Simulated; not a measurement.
Structure search for SiSbSe

Level of theory: DFT PBE, scalar-relativistic, plane waves, PAW. All cells share a 420 eV cutoff and Γ-centred k meshes spaced at most about 0.3 Å⁻¹ (about 0.25 or finer for metals, 2π included). No spin polarisation.

The zero of energy is the elements' standard structures at the same level; no fitted shifts are applied.

Temperature and zero-point effects are left out. The comparison covers the computed candidates alone. No dispersion correction is applied, so the spacing and binding between layers, chains or molecules are poorly described (P2/m, P4mm), and this can change margins and order among such cells. Spin–orbit coupling, which can matter for Sb, is left out. Kohn–Sham gaps at this level usually fall short of measured ones. The missing spin–orbit coupling can work the other way here. In P4mm an odd number of electrons in the primitive cell allows no gap without spin; a larger cell or a magnetic state could open one. The reference form of Se is held partly by dispersion forces, which this level lacks.

Invented guesses were relaxed alike, and ends that match in structure were merged. ΔE counts from the first row. Coordination counts Se atoms around Sb and Si (those within 1.25 times the shortest such distance or 1.15 times the sum of covalent radii, 1.27 where that leaves under three; the shortest distance is added where it exceeds 1.18 times the sum of covalent radii). The ends were matched against large subsets of the Crystallography Open Database and the Materials Project, so a missing match doesn't prove that a structure is unreported.

```csv
#,reached from,type and space group,atoms,Å³/atom,coordination,ΔE (meV/atom),gap on mesh (eV),in databases
1,a cell proposed by chemical analogy,P2/m (No. 10),6,33.8,"Si 2, Sb 6 from 3.9 Å",0,1.07,no match
2,random cell,P4mm (No. 99),3,26.8,"Si 4, Sb 8 from 4.2 Å",179,0.00,no match
3,a cell proposed by chemical analogy,P2_13 (No. 198),12,24.2,"Si 3 from 2.8 Å, Sb 1",234,0.00,no match
```

The lowest: Space group P2/m (No. 10), monoclinic, a = 4.808 Å, b = 6.338 Å, c = 6.793 Å, β = 101.4°. Around Si lie 2 Se at 2.33 Å and 2 Sb at 2.64 Å; Sb is surrounded by 2 Si at 2.64 Å and 1 Sb at 2.86 Å; around Se lie 2 Si at 2.33 Å. Its energy over the elements is −0.124 eV/atom. Whether it is stable depends on the other phases of the system, which aren't compared here. An observed structure of this formula, if there is one, may be missing.

```cif
data_structure
_symmetry_space_group_name_H-M 'P2/m'
_symmetry_Int_Tables_number 10
_cell_length_a 4.8080
_cell_length_b 6.3380
_cell_length_c 6.7932
_cell_angle_alpha 90.000
_cell_angle_beta 101.394
_cell_angle_gamma 90.000
_cell_volume 202.93
loop_
_atom_site_label
_atom_site_type_symbol
_atom_site_symmetry_multiplicity
_atom_site_Wyckoff_symbol
_atom_site_fract_x
_atom_site_fract_y
_atom_site_fract_z
_atom_site_occupancy
Si1 Si 2 i 0.00000 0.73693 0.00000 1
Sb1 Sb 2 m 0.70819 0.00000 0.18261 1
Se1 Se 2 n 0.73353 0.50000 0.77764 1
```

The second: Space group P4mm (No. 99), tetragonal, a = 3.333 Å, c = 7.249 Å. Around Si lie 4 Se at 2.52 Å and 1 Sb at 2.60 Å; around Sb lies 1 Si at 2.60 Å; Se has 4 Si at 2.52 Å. The shortest distance is 2.33 Å (Si–Se) in the first and 2.52 Å (Si–Se) in the second. The first holds Sb–Sb pairs (shortest 2.86 Å); in the second the shortest Sb–Sb distance is 3.33 Å, near bonding range too. Cells relaxed within their symmetry can be saddle points. Some types were kept out of the candidates beforehand, so the set may lack a known form.
